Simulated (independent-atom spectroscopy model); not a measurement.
Calculated for a thin film: kinematic factor at the mean atomic weight, Rutherford cross section in the laboratory frame with L'Ecuyer screening, area = atoms × cross section. Energy loss, isotope splitting and nuclear resonances are left out, resolution is ideal, and atoms about as light as the ion give no peak. Conditions: 2 MeV ⁴He ions, scattering angle 120°.

Question: Which composition gives this spectrum?

```
energy (keV)  relative intensity
         927                0.38
        1812                32.9
        1848               100.0
```

In this model the signal per atom, relative to the largest, is 0.0152 for the peak at 927, 0.657 for the peak at 1812, 1.00 for the peak at 1848.

A. EuSbO₄
B. Eu₂Sb₂O
C. Eu₄Sb₂O
D. Eu₃SbO₇

Answer: C. Assignments: 927 O, 1812 Sb, 1848 Eu. Intensity over signal per atom gives O 0.38/0.0152 ≈ 25, Sb 32.9/0.657 ≈ 50, Eu 100.0/1.00 ≈ 100, in the ratio 1 : 2 : 4.
